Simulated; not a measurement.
Input:

AlN:
```
CELL_PARAMETERS angstrom
      0.00000     2.02226     2.02226
      2.02226     0.00000     2.02226
      2.02226     2.02226     0.00000
ATOMIC_POSITIONS crystal
  Al 0.00000 0.00000 0.00000
  N  0.50000 0.50000 0.50000
```

This is the PBEsol-relaxed structure.

Q: All from plane-wave PAW PBEsol, unless another level is named. Give the HSE06 gap on the PBEsol cell.

A: 6.03 eV.

Q: What about the electron effective mass?

A: 0.33, 0.33, 0.58 mₑ (principal values).

Q: Next, the band gap?

A: 4.55 eV (indirect).

Q: Predict the valence-band maximum.

A: at Γ.

Space group Fm-3m (rock salt). This is a known high-pressure phase of the composition, computed here at zero pressure and temperature. Symmetry was held in the PBEsol relaxation; phonons on a q-mesh show no instability. The volume moved by -16 % from the start of the relaxation.

Potentials: the earlier of the program's two PAW sets. The files were generated under PBE; for other functionals the program regenerates the frozen cores, and for LDA and PBEsol the local potential too.
